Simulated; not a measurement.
Ba$_{2}$PCl: energy along a strain

Ba$_{2}$PCl, R-3m, a = 4.631 Å, c = 22.710 Å (as given, not relaxed at this level: -3.0 GPa, forces to 0.64 eV/Å). The structure is a COD entry; whether it is the stable form wasn't checked. The program: LDA, PAW, 420 eV, Γ-centred 6×6×6 mesh on 4 atoms, Gaussian smearing 0.05 eV; no spin polarisation. Cell vectors (Å): 2.315 1.337 7.570; -2.315 1.337 7.570; 0.000 -2.674 7.570. The cell is strained by x per cent times the pattern (1 1 0 0 0 0) in the order xx yy zz yz xz xy (engineering shears), with fractional coordinates held. y is the free energy over the start, V0 = 35.149 Å³/atom.

```tsv
x (%)	y (meV/atom)
-4.00	?
-3.00	-20.00
-2.00	-16.80
-1.00	-10.06
0.00	0.00
1.00	13.16
2.00	29.21
3.00	47.95
3.50	58.28
4.00	69.20
```

Q: Fit y = c1 x + c2 x² + c3 x³ to the other rows, get the stiffness along the pattern, and predict the missing energy.

A: Least squares on the rows shown. y = 11.639 x + 1.5530 x² − 0.034510 x³. The clamped-ion stiffness p·C·p = 2 × 15.53 eV × 160.2 / 35.149 Å³ = 142 GPa (second derivative at the start, which stands under stress). At x = -4.00 the fit asked for gives -19.50 meV/atom. The run gave -19.43 meV/atom, so the fit is 0.07 meV/atom too low, a small miss on the scale of the series.

Run times: 10 of the runs behind this (LDA single point; inputs of 4 atoms) needed 6.7 to 9.9 s of wall time each (median 7.7 s), on one thread of Arm Neoverse V1. Launch command: `dft run input.yaml --threads 1 --pin off --max-ram 2560MiB --backend cpu --events-out ev --progress --plain --runs-dir out`. The hosts were shared, so the times are rough. The program was a development build.
